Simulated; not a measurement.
GaNi₃ (Cu3Au type, Pm-3m) is relaxed with PBE in a plane-wave PAW code. What lattice parameters of the conventional cell result?

a = 3.585 Å.

The workflow started from a Materials Project entry (that database holds measured and hypothetical structures alike); the Crystallography Open Database copy checked does not list it. With Ga and Ni taken as one species the cell has the higher symmetry Fm-3m, so it may be an ordered model of a mixed-site phase. Its standing as an ambient phase is unchecked. Symmetry was held in the PBE relaxation; whether a distortion lowers the energy is not shown. The final state is ferromagnetic, the only order run, not a proven ground state.

Potentials: the earlier of the program's two PAW sets.
